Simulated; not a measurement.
EuPd2 (cubic Laves (MgCu2 type), Fd-3m), DFT-r²SCAN with PAW potentials, all energies at zero smearing, with the estimated change up to a 700 eV cutoff added, with one set of potentials and settings (totals compare only within such a set). Cell of 6 atoms (2 Eu, 4 Pd): -45507.968 eV.

```tsv
element	reference phase	E (eV/atom)
Eu	P6_3/mmc, 2 atoms in the cell, spin-polarised	-8780.2119
Pd	Fm-3m, 1 atoms in the cell	-6985.7456
```

Formation energy per atom, worked out: (-45507.968 − 2×(-8780.2119) − 4×(-6985.7456))/6 = -0.760 eV/atom (-73 kJ per mol of atoms), at 0 K, without zero-point energy or fitted corrections.

The first step of the workflow began from a Materials Project structure, measured or hypothetical; the Crystallography Open Database copy checked does not list it. COD files the formula under space group No. 139, so this cell is another polymorph or a model. Whether it is the stable phase at ambient conditions was not checked. Symmetry was held in the r²SCAN relaxation; whether a distortion lowers the energy is not shown. Spin order of the final state: ferromagnetic, chosen from 4 collinear starts compared on coarse meshes (ties went to the first, and starts can fall back to one state), not a proven ground state. Caveat: open 4f shells can settle in a state that is not the lowest. Other orbital occupations within this spin state were not tried. No Hubbard U is applied. The references are the lowest solids computed at this level, not always the standard phases. Scalar-relativistic: spin–orbit coupling is off unless named, which matters more the heavier the elements.

Potentials: the later of the program's two PAW sets.
